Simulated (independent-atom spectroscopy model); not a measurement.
Simulated: specular X-ray reflectivity by Parratt recursion with Névot-Croce roughness and Henke factors; no beam divergence or background; θ is the grazing angle of incidence, not 2θ. Photon energy 8047.8 eV (λ = 1.5406 Å).

Problem. A film of In₂O₃ lies on GaAs (density 5.32 g/cm³, roughness 0.15 nm). What thickness, density and surface roughness give this curve?

(θ (°), log₁₀ R): (0.100, -0.02), (0.150, -0.04), (0.200, -0.05), (0.250, -0.08), (0.300, -0.14), (0.350, -0.42), (0.400, -1.07), (0.450, -1.54), (0.500, -1.58), (0.550, -1.85), (0.600, -2.32), (0.650, -2.49), (0.700, -2.43), (0.750, -2.57), (0.800, -2.94), (0.850, -3.31), (0.900, -3.21), (0.950, -3.15), (1.000, -3.34), (1.050, -3.80), (1.100, -4.10), (1.150, -3.84), (1.200, -3.78), (1.250, -4.02), (1.300, -4.61), (1.350, -4.89), (1.400, -4.44), (1.450, -4.36), (1.500, -4.62), (1.550, -5.41), (1.600, -5.69), (1.650, -4.98), (1.700, -4.88), (1.750, -5.15), (1.800, -6.01), (1.850, -6.22), (1.900, -5.46), (1.950, -5.35), (2.000, -5.58), (2.050, -6.18)

Solution. The curve was made with thickness 17.3 nm, density 6.28 g/cm³ and roughness 0.77 nm. In a fit the fringe spacing fixes the thickness, the fringe contrast, and the critical angle where the film's is the higher one, the density, and the decay at high angle the roughness. Three successive clear minima on this grid, from 1.35° to 1.85°, give λ/(2Δsin θ) ≈ 18 nm without a refraction correction.
